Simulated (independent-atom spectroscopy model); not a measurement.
**Angle-resolved photoemission from 0.82 nm WS₂ on Si**

Simulated: angle-resolved photoelectron peak ratio of a uniform film on a substrate, with effective attenuation lengths from TPP-2M inelastic mean free paths (nominal band gaps) corrected for elastic scattering by the single-scattering albedo, Dirac-Hartree-Slater cross sections, magic-angle geometry in the dipole approximation. Angles are from the surface normal. Film WS₂ (6.94 g/cm³) on Si (2.33 g/cm³), photon energy 5414.7 eV, peaks W 3d5/2 (film) and Si 1s (substrate).

Attenuation lengths: 4.61 nm for the film peak in the film, 4.57 nm for the substrate peak in the film and 6.42 nm in the substrate.

The ratio is R = R∞·[1 − exp(−d/(L_f cos θ))]/exp(−d/(L_s cos θ)), with L_f and L_s the first two lengths and R∞ = 0.8999 the ratio of the bulk signals, which holds the third.

```
emission angle (°)  film/substrate ratio
                 0                 0.176
                10                 0.179
                20                 0.188
                30                 0.206
                40                 0.236
                45                 0.258
                50                 0.288
                55                 0.328
```
